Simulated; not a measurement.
TiSi$_{2}$ (Cmcm), relaxed and computed with several functionals (plane waves, PAW).

```
functional  a (Å)  c (Å)  V (Å³/atom)  ΔH_f (eV/atom)  B₀ by P(V) fit (GPa)
----------  -----  -----  -----------  --------------  --------------------
PBEsol      3.515  3.557        13.90           -0.67                   137
PBE         3.546  3.579        14.35           -0.56                   126
r²SCAN      3.527  3.566        14.17           -0.54                   130
```

All cells were relaxed under the symmetry of their starts (and spin orders); stability against distortions was not tested throughout. Named crystals with no word on spin ran without spin polarisation.

Potentials: the earlier of the program's two PAW sets. The files were generated under PBE; for other functionals the program regenerates the frozen cores, and for LDA and PBEsol the local potential too.

The program is a plane-wave DFT code.

Formation energies count from the lowest solids of the elements computed at the same level, not from gases.
